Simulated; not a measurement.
With DFT-r²SCAN with PAW potentials, B₂O₃ in the trigonal phase (P3_121; B on 6c, O on 6c, O on 3a) relaxes to a = 4.344 Å, c = 8.393 Å. B has 3 nearest neighbours from 1.36 Å (trigonal planar); O on 6c has 2 nearest neighbours from 1.37 Å (bent); O on 3a has 2 nearest neighbours from 1.36 Å (bent). Against the elements it lies at -2.52 eV/atom, with no fitted shifts.

It is gapped at this level: 7.35 eV (indirect).

The first step of the workflow began from a Materials Project structure, measured or hypothetical; the Crystallography Open Database files this formula in space group No. 152, but the cells were not matched. Its standing as an ambient phase is unchecked. Symmetry was held in the r²SCAN relaxation; whether a distortion lowers the energy is not shown. The references are the lowest solids computed at this level, not always the standard phases (solids in place of the gases).

Potentials: the later of the program's two PAW sets.
